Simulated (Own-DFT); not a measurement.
# Shaking the atoms of twinned zincblende GaAs, 48 atoms (As24Ga24)

Calculated results; nothing here was measured. They come from Own-DFT, an in-house plane-wave density functional program, since retired, whose code no person has reviewed. Each row is one single-point run on a periodic cell that was not relaxed, without spin or spin-orbit coupling.

Settings of every run: PBE; PseudoDojo norm-conserving scalar-relativistic files; cutoff 42 hartree; 4 x 4 x 2 k mesh centred on Gamma; Fermi-Dirac smearing of 0.1 eV.

Known limits: forces on such cells moved up to 12 meV/angstrom on a denser k mesh; stress not checked against mesh or cutoff.

Cell vectors in Å: (5.653, -5.653, 0.000); (0.000, 5.653, -5.653); (11.307, 11.307, 11.307). In each run every atom was moved at random and independently from its ideal site; u is the rms move along one axis. E is the free energy for each atom above the fitted value at u = 0, and F the rms of the force components.

```
run   u (Å)  E (meV/atom)  F (eV/Å)  largest force (eV/Å)  P (GPa)
  1  0.0279          13.3     0.354                  1.31     3.55
  2  0.0282          13.3     0.359                  1.13     3.55
  3  0.0298             ?         ?                     ?        ?
  4  0.0591          53.0     0.769                  2.41     4.04
  5  0.0596          54.7     0.768                  2.56     4.08
  6  0.1003         179.5     1.582                  7.14     5.75
  7  0.1079         193.7     1.469                  5.40     6.19
```

## Worked fit

For small independent moves the energy grows as E = (3/2) K u², with K the mean stiffness felt by one atom. The runs with u up to 0.11 Å give K = 11.0 ± 0.4 eV/Å², with residuals divided by u² + 0.0006 Å², since the noise grows with the moves. The scatter is 3.0 meV/atom at u = 0.05 Å. The forces follow F = G u with G = 13.5 eV/Å²; no force at u = 0 is resolved. G exceeds K because the moves of its neighbours add to the force on an atom, and stiffness differs between atoms. The pressure follows P = 3.29 + 245 u² GPa: at fixed volume, shortened bonds push harder than stretched ones pull.

## Withheld run

Question: what energy and rms force should run 3 give?

The fit gives 15 ± 2 meV/atom and about 0.40 eV/Å. The calculation gave 15.3 meV/atom and 0.391 eV/Å.
